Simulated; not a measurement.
Te2W:
```xyz
6
Lattice="3.5437 0.0000 0.0000 -1.7719 3.0690 0.0000 0.0000 0.0000 14.2912" Properties=species:S:1:pos:R:3 pbc="T T T"
Te     0.0000     2.0460     5.3700
Te     1.7719     1.0230     8.9212
Te     1.7719     1.0230    12.5156
Te     0.0000     2.0460     1.7756
W      0.0000     2.0460    10.7184
W      1.7719     1.0230     3.5728
```

Relaxed with r²SCAN+D4. Special points in fractions of this cell's reciprocal vectors: Γ (0.000, 0.000, 0.000); M (0.500, 0.000, 0.000); K (0.333, 0.333, 0.000); A (0.000, 0.000, 0.500); L (0.500, 0.000, 0.500); H (0.333, 0.333, 0.500).

Question: List the band energies nearest the valence-band maximum at these points for r²SCAN+D4 with spin–orbit coupling (plane waves, PAW).

Answer: In eV from the valence-band maximum; about four levels below and three above (degenerate sets whole), none deeper than 8.9 eV; points with the same levels are listed once.

| k | below | above |
|---|---|---|
| Γ | -0.99 -0.99 -0.11 -0.11 | 2.52 2.52 2.60 2.60 |
| M | -0.97 -0.97 -0.81 -0.81 | 1.45 1.45 1.49 1.49 |
| K | -0.55 -0.55 0.00 0.00 | 0.82 0.82 0.88 0.88 |
| A | -0.29 -0.29 -0.29 -0.29 | 2.55 2.55 2.55 2.55 |
| L | -0.89 -0.89 -0.89 -0.89 | 1.47 1.47 1.47 1.47 |
| H | -0.54 -0.54 -0.05 -0.05 | 0.83 0.83 0.88 0.88 |

Space group P6_3/mmc. The first step of the workflow began from a Materials Project structure, measured or hypothetical; the Crystallography Open Database copy checked does not list it. COD files the formula under space group No. 31. Its standing as an ambient phase is unchecked. The r²SCAN+D4 relaxation kept the symmetry of its start; its stability against distortions is not shown here. The run is not spin-polarised.

Potentials: the later of the program's two PAW sets.
